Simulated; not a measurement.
Given:

TaCo$_{3}$:
```
TaCo3
1.0
    3.61874     0.00000     0.00000
    0.00000     3.61874     0.00000
    0.00000     0.00000     3.61874
Ta Co
1 3
Direct
  0.00000   0.00000   0.00000
  0.00000   0.50000   0.50000
  0.50000   0.00000   0.50000
  0.50000   0.50000   0.00000
```
The run is spin-polarised.

This is the r²SCAN-relaxed structure.

Question: All from r²SCAN (plane waves, PAW), unless another level is named. Predict the magnetic order.

Answer: ferrimagnetic.

Space group Pm-3m (Cu3Au type). The workflow started from a Materials Project entry (that database holds measured and hypothetical structures alike); the Crystallography Open Database files this formula in space group No. 221, but the cells were not matched. Its standing as an ambient phase is unchecked. The cell was relaxed with r²SCAN under the symmetry of its start, as lowered by the spin order; its stability against distortions is not shown here. The final state is ferrimagnetic, chosen from 5 collinear starts compared on coarse meshes (ties went to the first, and starts can fall back to one state), not a proven ground state. Other orbital occupations within this spin state were not tried. For itinerant 3d metals, meta-GGAs of the SCAN family and hybrids are commonly reported to give too large moments. Scalar-relativistic: spin–orbit coupling is off unless named, which matters more the heavier the elements.

Potentials: the later of the program's two PAW sets.
